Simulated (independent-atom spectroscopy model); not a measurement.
Calculated for a thin film: kinematic factor at the mean atomic weight, Rutherford cross section in the laboratory frame with L'Ecuyer screening, area = atoms × cross section. Energy loss, isotope splitting and nuclear resonances are left out, resolution is ideal, and atoms about as light as the ion give no peak. Conditions: 2 MeV ⁴He ions, scattering angle 120°.

Question: Which composition gives this spectrum?

```
energy (keV)  relative intensity
        1664                47.0
        1846               100.0
```

In this model the signal per atom, relative to the largest, is 0.235 for the peak at 1664, 1.00 for the peak at 1846.

A. SmZn₅
B. SmZn₂
C. Sm₂Zn₁₇
D. SmZn

Answer: B. Assignments: 1664 Zn, 1846 Sm. Intensity over signal per atom gives Zn 47.0/0.235 ≈ 200, Sm 100.0/1.00 ≈ 100, in the ratio 2 : 1.
